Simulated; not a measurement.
The relaxed structure here is a generated cell of Al: the first start was made by placing the elements on the sites of a structure type, and the end was not matched to a known phase here, so it may be hypothetical. Known forms of Al include space group No. 225.

One stationary structure of Al. The numbers are results of PBE (plane waves to 420 eV, PAW, scalar-relativistic), not measurements.

```cif
data_Al8
_chemical_formula_sum 'Al8'
_space_group_name_H-M_alt 'P 1'
_space_group_IT_number 1
_cell_length_a 5.13625
_cell_length_b 5.13625
_cell_length_c 5.13625
_cell_angle_alpha 90.000
_cell_angle_beta 90.000
_cell_angle_gamma 90.000
loop_
_space_group_symop_operation_xyz
  'x, y, z'
loop_
_atom_site_label
_atom_site_type_symbol
_atom_site_fract_x
_atom_site_fract_y
_atom_site_fract_z
_atom_site_occupancy
Al1 Al 0.25000 0.00000 0.50000 1
Al2 Al 0.75000 0.00000 0.50000 1
Al3 Al 0.00000 0.50000 0.25000 1
Al4 Al 0.00000 0.50000 0.75000 1
Al5 Al 0.50000 0.25000 0.00000 1
Al6 Al 0.50000 0.75000 0.00000 1
Al7 Al 0.00000 0.00000 0.00000 1
Al8 Al 0.50000 0.50000 0.50000 1
```

Determine the symmetry and give the standard cell with its independent sites.

Space group Pm-3n (No. 223); a = b = c = 5.136 Å, α = β = γ = 90.00°

```csv
atom,site,symmetry,x,y,z
Al,6c,-4m.2,0.0000,0.5000,0.2500
Al,2a,m-3.,0.0000,0.0000,0.0000
```

Give the shortest distances between elements (the closest pairs, up to four, under 3.6 Å).

Al–Al 2.57 Å.

```json
{
 "volume_per_atom": "16.94 Å³",
 "band_gap": "no gap (metallic)",
 "Density of states at the Fermi level": "about 0.46 states/eV/atom (0.05 eV Fermi–Dirac broadening, 9×9×9 k-mesh)"
}
```

No spin polarisation in the result.

The run could not lose the symmetry of its start: the end is stationary, and may be a saddle point rather than a minimum.

All atoms sit on sites fixed by symmetry, so only the cell could relax.
